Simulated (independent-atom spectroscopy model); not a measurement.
Ion backscattering of Er₁₀Ga₅Co

Material: Er₁₀Ga₅Co, density 8.859 g/cm³ (from a DFT-relaxed cell). Calculated for a thin film: kinematic factor at the mean atomic weight, Rutherford cross section in the laboratory frame with L'Ecuyer screening, area = atoms × cross section. Energy loss, isotope splitting and nuclear resonances are left out, resolution is ideal, and atoms about as light as the ion give no peak.

Conditions: 1 MeV ⁴He ions, scattering angle 120°.

```
energy (keV)  assignment  relative intensity  kinematic factor  cross section (b/sr)
         815          Co                 1.6            0.8154                  6.63
         842          Ga                10.5            0.8416                  8.73
         931          Er               100.0            0.9307                  41.4
```

Q: How do the shares of the listed intensity compare with the atomic fractions?

A: Er: 89.2 % of the intensity, 62.5 % of the atoms; Ga: 9.4 % of the intensity, 31.2 % of the atoms; Co: 1.4 % of the intensity, 6.2 % of the atoms. The Rutherford cross section grows roughly as Z².
